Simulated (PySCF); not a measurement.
A molecule has these computed properties:

| Quantity | Result |
|---|---|
| orbital gap (r2SCAN/def2-TZVP, PySCF; gas phase, geometry B3LYP-D3(BJ)/def2-SVP) | 5.00 eV |
| dipole moment (r2SCAN/def2-TZVP, PySCF; gas phase, geometry B3LYP-D3(BJ)/def2-SVP) | 3.93 D |
| highest occupied level (r2SCAN/def2-TZVP, PySCF; gas phase, geometry B3LYP-D3(BJ)/def2-SVP) | -7.56 eV |
| orbital gap (PBE/def2-TZVP, PySCF; gas phase, geometry B3LYP-D3(BJ)/def2-SVP) | 4.46 eV |
| highest occupied level (PBE/def2-TZVP, PySCF; gas phase, geometry B3LYP-D3(BJ)/def2-SVP) | -7.24 eV |
| dipole moment (PBE/def2-TZVP, PySCF; gas phase, geometry B3LYP-D3(BJ)/def2-SVP) | 3.80 D |
| mean static polarisability (r2SCAN/def2-TZVP, PySCF; gas phase, geometry B3LYP-D3(BJ)/def2-SVP) | 74.1 bohr³ |
| mean static polarisability (PBE/def2-TZVP, PySCF; gas phase, geometry B3LYP-D3(BJ)/def2-SVP) | 76.4 bohr³ |

Problem. Identify it.
(A) C2H4Cl2InN (SMILES CC#N.[Cl][InH][Cl])
(B) CH3Cl2In (SMILES [CH3][In]([Cl])[Cl])
(C) CH9FN2Si2 (SMILES N[SiH2]N[SiH2]CF)
(D) C4H6ClF (SMILES C[C@]1(F)C[C@H]1Cl)

Solution. B, CH3Cl2In (SMILES [CH3][In]([Cl])[Cl]). The others differ: C4H6ClF (SMILES C[C@]1(F)C[C@H]1Cl) has dipole moment 2.81 D (PBE/def2-TZVP, PySCF) and orbital gap 5.80 eV (PBE/def2-TZVP, PySCF); CH9FN2Si2 (SMILES N[SiH2]N[SiH2]CF) has highest occupied level -6.02 eV (PBE/def2-TZVP, PySCF) and orbital gap 5.34 eV (PBE/def2-TZVP, PySCF); C2H4Cl2InN (SMILES CC#N.[Cl][InH][Cl]) has dipole moment 8.17 D (PBE/def2-TZVP, PySCF; gas phase, geometry PBE0-D3(BJ)/def2-SVP) and mean static polarisability 92.7 bohr³ (PBE/def2-TZVP, PySCF; gas phase, geometry PBE0-D3(BJ)/def2-SVP).
